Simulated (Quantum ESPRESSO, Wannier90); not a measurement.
**Li₃P (P6₃/mmc), plane waves to Wannier functions**

Structure: Materials Project mp-736, symmetrised, not relaxed again. COD (Crystallography Open Database) has an entry of this formula and space group (matched by these alone). Method: PBEsol plane waves in Quantum ESPRESSO 7.5 (PseudoDojo norm-conserving files, 60 Ry, no spin polarisation, no spin-orbit coupling), Bloch states on a 4×4×4 mesh through Γ, Wannier90 4.0.1. Density: 12×12×4 mesh, Gaussian smearing 0.01 Ry.

On the energy scale of pw.x, whose zero is arbitrary, the valence-band maximum lies at 3.25 eV.

Input w.win:

```
num_bands = 2
num_wann = 2
exclude_bands = 1-4,7-54
num_iter = 1000
conv_tol = 1.0e-6
conv_window = 4
write_hr = true
write_u_matrices = true
auto_projections = true
begin unit_cell_cart
ang
    4.2192699977    0.0000000000    0.0000000000
   -2.1096349988    3.6539950034    0.0000000000
    0.0000000000    0.0000000000    7.5470600000
end unit_cell_cart
begin atoms_frac
Li   0.0000000000  0.0000000000  0.2500000000
Li   0.0000000000  0.0000000000 -0.2500000000
Li   0.3333333333 -0.3333333333 -0.4164000000
Li  -0.3333333333  0.3333333333  0.4164000000
Li  -0.3333333333  0.3333333333  0.0836000000
Li   0.3333333333 -0.3333333333 -0.0836000000
P    0.3333333333 -0.3333333333  0.2500000000
P   -0.3333333333  0.3333333333 -0.2500000000
end atoms_frac
mp_grid = 4 4 4
begin kpoints
0.0000000000 0.0000000000 0.0000000000
0.0000000000 0.0000000000 0.2500000000
0.0000000000 0.0000000000 0.5000000000
... (61 more lines: the 4x4x4 mesh through Gamma)
end kpoints
```

Input of pw2wannier90.x that gives the overlap and projection files (equivalent; here they were cut from one run over all bands):

```
&inputpp
  outdir = './out'
  prefix = 'pwscf'
  seedname = 'w'
  write_amn = .true.
  write_mmn = .true.
  scdm_proj = .true.
  scdm_entanglement = 'isolated'
/
```

Output w.wout (banner and timings cut):

```
                                    ------
                                    SYSTEM
                                    ------

                              Lattice Vectors (Ang)
                    a_1     4.219270   0.000000   0.000000
                    a_2    -2.109635   3.653995   0.000000
                    a_3     0.000000   0.000000   7.547060

                   Unit Cell Volume:     116.35447  (Ang^3)

                        Reciprocal-Space Vectors (Ang^-1)
                    b_1     1.489164   0.859769  -0.000000
                    b_2     0.000000   1.719539   0.000000
                    b_3     0.000000  -0.000000   0.832534

 *----------------------------------------------------------------------------*
 |   Site       Fractional Coordinate          Cartesian Coordinate (Ang)     |
 +----------------------------------------------------------------------------+
 | li   1   0.00000   0.00000   0.25000   |    0.00000   0.00000   1.88677    |
 | li   2   0.00000   0.00000  -0.25000   |    0.00000   0.00000  -1.88677    |
 | li   3   0.33333  -0.33333  -0.41640   |    2.10963  -1.21800  -3.14260    |
 | li   4  -0.33333   0.33333   0.41640   |   -2.10963   1.21800   3.14260    |
 | li   5  -0.33333   0.33333   0.08360   |   -2.10963   1.21800   0.63093    |
 | li   6   0.33333  -0.33333  -0.08360   |    2.10963  -1.21800  -0.63093    |
 | p    1   0.33333  -0.33333   0.25000   |    2.10963  -1.21800   1.88677    |
 | p    2  -0.33333   0.33333  -0.25000   |   -2.10963   1.21800  -1.88677    |
 *----------------------------------------------------------------------------*
                                ------------
                                K-POINT GRID
                                ------------

             Grid size =  4 x  4 x  4      Total points =   64

 *---------------------------------- MAIN ------------------------------------*
 |  Number of Wannier Functions               :                 2             |
 |  Number of Objective Wannier Functions     :                 2             |
 |  Number of input Bloch states              :                 2             |
 |  Output verbosity (1=low, 5=high)          :                 1             |
 |  Timing Level (1=low, 5=high)              :                 1             |
 |  Optimisation (0=memory, 3=speed)          :                 3             |
 |  Length Unit                               :               Ang             |
 |  Post-processing setup (write *.nnkp)      :                 F             |
 |  Using Gamma-only branch of algorithms     :                 F             |
 *----------------------------------------------------------------------------*
 *------------------------------- WANNIERISE ---------------------------------*
 |  Total number of iterations                :              1000             |
 |  Number of CG steps before reset           :                 5             |
 |  Trial step length for line search         :             2.000             |
 |  Convergence tolerence                     :         0.100E-05             |
 |  Convergence window                        :                 4             |
 |  Iterations between writing output         :                 1             |
 |  Iterations between backing up to disk     :               100             |
 |  Write r^2_nm to file                      :                 F             |
 |  Write xyz WF centres to file              :                 F             |
 |  Write on-site energies <0n|H|0n> to file  :                 F             |
 |  Use guiding centre to control phases      :                 F             |
 |  Use phases for initial projections        :                 F             |
 *----------------------------------------------------------------------------*
 *-------------------------------- PLOTTING ----------------------------------*
 |  Plotting Hamiltonian in WF basis          :                 T             |
 *----------------------------------------------------------------------------*

 *---------------------------------- K-MESH ----------------------------------*
 +----------------------------------------------------------------------------+
 |                    Distance to Nearest-Neighbour Shells                    |
 |                    ------------------------------------                    |
 |          Shell             Distance (Ang^-1)          Multiplicity         |
 |          -----             -----------------          ------------         |
 |             1                   0.208134                      2            |
 |             2                   0.416267                      2            |
 |             3                   0.429885                      6            |
 |             4                   0.477619                     12            |
 |             5                   0.598397                     12            |
 |             6                   0.624401                      2            |
 |             7                   0.744582                      6            |
 |             8                   0.758074                     12            |
       ... (lines left out)
 +----------------------------------------------------------------------------+
 | The b-vectors are chosen automatically                                     |
 | The following shells are used:                       1,  3                 |
 +----------------------------------------------------------------------------+
 |                        Shell   # Nearest-Neighbours                        |
 |                        -----   --------------------                        |
 |                          1               2                                 |
 |                          2               6                                 |
 +----------------------------------------------------------------------------+
 | Completeness relation is fully satisfied [Eq. (B1), PRB 56, 12847 (1997)]  |
 +----------------------------------------------------------------------------+
 |                  b_k Vectors (Ang^-1) and Weights (Ang^2)                  |
 |                  ----------------------------------------                  |
 |            No.         b_k(x)      b_k(y)      b_k(z)        w_b           |
 |            ---        --------------------------------     --------        |
 |             1         0.000000    0.000000    0.208134    11.542127        |
 |             2         0.000000    0.000000   -0.208134    11.542127        |
 |             3         0.000000    0.429885    0.000000     1.803744        |
 |             4         0.372291    0.214942    0.000000     1.803744        |
 |             5         0.000000   -0.429885    0.000000     1.803744        |
 |             6         0.372291   -0.214942    0.000000     1.803744        |
 |             7        -0.372291   -0.214942    0.000000     1.803744        |
 |             8        -0.372291    0.214942    0.000000     1.803744        |
 +----------------------------------------------------------------------------+
 |                           b_k Directions (Ang^-1)                          |
 |                           -----------------------                          |
 |            No.           x           y           z                         |
 |            ---        --------------------------------                     |
 |             1         0.000000    0.000000    0.208134                     |
 |             2         0.000000    0.429885    0.000000                     |
 |             3         0.372291    0.214942    0.000000                     |
 |             4         0.372291   -0.214942    0.000000                     |
 +----------------------------------------------------------------------------+

 Starting a new Wannier90 calculation ...

 Reading overlaps from w.mmn

 Reading projections from w.amn

 *------------------------------- WANNIERISE ---------------------------------*
 +--------------------------------------------------------------------+<-- CONV
 | Iter  Delta Spread     RMS Gradient      Spread (Ang^2)            |<-- CONV
 +--------------------------------------------------------------------+<-- CONV

 ------------------------------------------------------------------------------
 Initial State
  WF centre and spread    1  (  0.000000, -0.000000,  1.886765 )     0.15723551
  WF centre and spread    2  (  0.000000,  0.000000, -1.886765 )     0.15723551
  Sum of centres and spreads (  0.000000, -0.000000, -0.000000 )     0.31447102

      0     0.314E+00     0.0000000000        0.3144710165  <-- CONV
        O_D=      0.0000042 O_OD=      0.0000000 O_TOT=      0.3144710 <-- SPRD
 ------------------------------------------------------------------------------
      1    -0.358E-08     0.0001125495        0.3144710129  <-- CONV
        O_D=      0.0000042 O_OD=      0.0000000 O_TOT=      0.3144710 <-- SPRD
      2    -0.175E-08     0.0000824440        0.3144710112  <-- CONV
        O_D=      0.0000042 O_OD=      0.0000000 O_TOT=      0.3144710 <-- SPRD
      3    -0.324E-10     0.0000122757        0.3144710111  <-- CONV
        O_D=      0.0000042 O_OD=      0.0000000 O_TOT=      0.3144710 <-- SPRD
      4    -0.555E-16     0.0000000150        0.3144710111  <-- CONV
        O_D=      0.0000042 O_OD=      0.0000000 O_TOT=      0.3144710 <-- SPRD
             <<<     Delta < 1.000E-06  over  4 iterations     >>>
             <<< Wannierisation convergence criteria satisfied >>>
 Final State
  WF centre and spread    1  (  0.000000, -0.000000,  1.886765 )     0.15723551
  WF centre and spread    2  (  0.000000,  0.000000, -1.886765 )     0.15723551
  Sum of centres and spreads (  0.000000, -0.000000, -0.000000 )     0.31447101

         Spreads (Ang^2)       Omega I      =     0.314466784
        ================       Omega D      =     0.000004211
                               Omega OD     =     0.000000016
    Final Spread (Ang^2)       Omega Total  =     0.314471011
```
